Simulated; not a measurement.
TiSi:
```
TiSi
1.0
    6.53341     0.00000     0.00000
    0.00000     3.64822     0.00000
    0.00000     0.00000     5.00852
Ti Si
4 4
Direct
  0.67605   0.25000   0.37121
  0.32395   0.75000   0.62879
  0.82395   0.75000   0.87121
  0.17605   0.25000   0.12879
  0.54424   0.25000   0.85410
  0.45576   0.75000   0.14590
  0.95576   0.75000   0.35410
  0.04424   0.25000   0.64590
```

Relaxed with PBE. Special points in fractions of this cell's reciprocal vectors: Γ (0.000, 0.000, 0.000); X (0.500, 0.000, 0.000); S (0.500, 0.500, 0.000); Y (0.000, 0.500, 0.000); Z (0.000, 0.000, 0.500); U (0.500, 0.000, 0.500); R (0.500, 0.500, 0.500); T (0.000, 0.500, 0.500).

Task: List the band energies nearest the Fermi level at these points for DFT-PBE with PAW potentials.

Result: In eV from the Fermi level; about four levels below and three above (degenerate sets whole), none deeper than 8.9 eV; points with the same levels are listed once.

| k | below | above |
|---|---|---|
| Γ | -0.68 -0.49 -0.32 -0.19 | 0.32 0.56 0.62 |
| X | -0.74 -0.74 -0.44 -0.44 | 0.36 0.36 0.60 0.60 |
| S | -1.67 -1.67 -1.67 -1.67 | 1.66 1.66 1.66 1.66 |
| Y | -1.60 -1.60 -1.59 -1.59 | 1.42 1.42 1.77 1.77 |
| Z | -0.86 -0.86 -0.26 -0.26 | 0.42 0.42 0.73 0.73 |
| U | -0.90 -0.90 -0.66 -0.66 | 0.41 0.41 0.72 0.72 |
| R | -1.31 -1.31 -1.31 -1.31 | 1.24 1.24 1.24 1.24 |
| T | -0.43 -0.43 -0.03 -0.03 | 0.72 0.72 1.73 1.73 |

Space group Pnma. The workflow started from a Materials Project entry (that database holds measured and hypothetical structures alike); the Crystallography Open Database copy checked does not list it. COD files the formula under space group No. 25, so this cell is another polymorph or a model. Whether it is the stable phase at ambient conditions was not checked. The cell was relaxed with PBE under the symmetry of its start; whether a distortion lowers the energy is not shown. No spin polarisation was allowed.

Potentials: the earlier of the program's two PAW sets.
